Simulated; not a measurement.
KTaO$_{3}$:
```yaml
crystal:
  lattice:
    - [4.02445, 0.00000, 0.00000]
    - [0.00000, 4.02445, 0.00000]
    - [0.00000, 0.00000, 4.02445]
  atoms:
    - { symbol: K, position: [0.50000, 0.50000, 0.50000] }
    - { symbol: Ta, position: [0.00000, 0.00000, 0.00000] }
    - { symbol: O, position: [0.00000, 0.50000, 0.00000] }
    - { symbol: O, position: [0.50000, 0.00000, 0.00000] }
    - { symbol: O, position: [0.00000, 0.00000, 0.50000] }
```

Relaxed with PBE.

Problem. Give charges and volumes of the independent atoms from Bader basins, plane-wave PAW PBE.

Solution. 

| atom | Bader charge (e) | Bader volume (Å³) |
|---|---|---|
| K1 | +0.82 | 15.8 |
| Ta2 | +2.91 | 9.5 |
| O3 | -1.24 | 13.3 |

Space group Pm-3m (cubic perovskite). The cell was relaxed with PBE under the symmetry of its start. At this level the phase is dynamically unstable (imaginary phonons). No spin polarisation was allowed. Scalar-relativistic: spin–orbit coupling is off unless named, which matters more the heavier the elements.

Potentials: the later of the program's two PAW sets.
